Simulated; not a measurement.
The relaxed structure here is a generated cell of AlFe: the first start was made by placing the elements on the sites of a structure type, and the end was not matched to a known phase here, so it may be hypothetical. Known forms of AlFe include space group No. 221.

A relaxed cell of AlFe (P4/nmm (No. 129)), relaxed on a k-mesh at least as fine as the one used below. All values below come from PBE (plane waves to 420 eV, PAW, scalar-relativistic). Γ-centred k-mesh 11×6×6 on the run's cell (coarser than for final values), Fermi–Dirac smearing 0.05 eV.

```xyz
8
Lattice="3.0077 0.0000 0.0000 0.0000 6.0153 0.0000 0.0000 0.0000 5.6936" Properties=species:S:1:pos:R:3 pbc="T T T"
Al     1.5038     0.0000     3.7264
Al     1.5038     3.0077     3.7264
Al     0.0000     1.5038     1.9672
Al     0.0000     4.5115     1.9672
Fe     1.5038     0.0000     0.6587
Fe     1.5038     3.0077     0.6587
Fe     0.0000     1.5038     5.0348
Fe     0.0000     4.5115     5.0348
```
Spin-polarised start, with parallel moments on Fe.

The atoms are displaced by (Å):

```json
[
 {"atom": "Al1", "ux": "0.015", "uy": "0.153", "uz": "-0.046"},
 {"atom": "Al2", "ux": "0.016", "uy": "0.089", "uz": "-0.006"},
 {"atom": "Al3", "ux": "0.197", "uy": "-0.127", "uz": "0.070"},
 {"atom": "Al4", "ux": "-0.158", "uy": "0.109", "uz": "0.095"},
 {"atom": "Fe5", "ux": "-0.064", "uy": "0.001", "uz": "0.090"},
 {"atom": "Fe6", "ux": "0.026", "uy": "0.020", "uz": "0.136"},
 {"atom": "Fe7", "ux": "0.035", "uy": "-0.114", "uz": "0.097"},
 {"atom": "Fe8", "ux": "-0.039", "uy": "-0.036", "uz": "0.071"}
]
```

**Question.** What forces (eV/Å) and pressure result?

**Answer.** 
| atom | Fx | Fy | Fz |
|---|---|---|---|
| Al1 | 0.24 | -1.33 | 1.60 |
| Al2 | -0.22 | -0.79 | 0.46 |
| Al3 | -1.80 | 1.93 | -0.40 |
| Al4 | 1.13 | -0.80 | -0.24 |
| Fe5 | 0.89 | -0.62 | -0.74 |
| Fe6 | -0.19 | -0.24 | -0.49 |
| Fe7 | -0.29 | 1.36 | -0.17 |
| Fe8 | 0.25 | 0.49 | -0.02 |

Pressure +1.9 GPa.

**Question.** Estimate the energy cost of the displacement in the harmonic approximation and compare with the calculation.

**Answer.** For a harmonic well ΔE = −½ Σ F·u = 0.839 eV a cell, or 105 meV/atom. The calculated energy relative to the undisplaced cell is +0.10 eV/atom, so the harmonic estimate holds well.

Spin state reached: ferromagnetic (net 0.90 μB/atom), from parallel starting moments; other spin orders were not run from this start.

The run that gave the undisplaced cell could not lose the symmetry of its start; a randomly shaken copy of 8 atoms returns to this structure.
